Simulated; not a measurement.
YN:
```yaml
crystal:
  lattice:
    - [0.00000, 2.42808, 2.42808]
    - [2.42808, 0.00000, 2.42808]
    - [2.42808, 2.42808, 0.00000]
  atoms:
    - { symbol: Y, position: [0.00000, 0.00000, 0.00000] }
    - { symbol: N, position: [0.50000, 0.50000, 0.50000] }
```

Relaxed with PBEsol. Special points in fractions of this cell's reciprocal vectors: Γ (0.000, 0.000, 0.000); X (0.500, 0.000, 0.500); U (0.625, 0.250, 0.625); K (0.375, 0.375, 0.750); L (0.500, 0.500, 0.500); W (0.500, 0.250, 0.750).

Q: List the band energies nearest the valence-band maximum at these points for plane-wave PAW PBEsol.

A: In eV from the valence-band maximum; about four levels below and three above (degenerate sets whole), none deeper than 8.9 eV; points with the same levels are listed once.

| k | below | above |
|---|---|---|
| Γ | 0.00 0.00 0.00 | 3.13 3.13 3.13 |
| X | -1.47 -0.37 -0.37 | 0.07 7.00 7.44 |
| U | -2.24 -1.58 -1.34 | 2.42 6.35 7.19 |
| L | -4.18 -2.32 -2.32 | 5.79 6.50 6.50 |
| W | -2.21 -1.55 -1.55 | 4.02 4.02 7.51 |

Space group Fm-3m (rock salt). The PBEsol relaxation kept the symmetry of its start. The run is not spin-polarised. Scalar-relativistic: spin–orbit coupling is off unless named, which matters more the heavier the elements.

Potentials: the later of the program's two PAW sets.
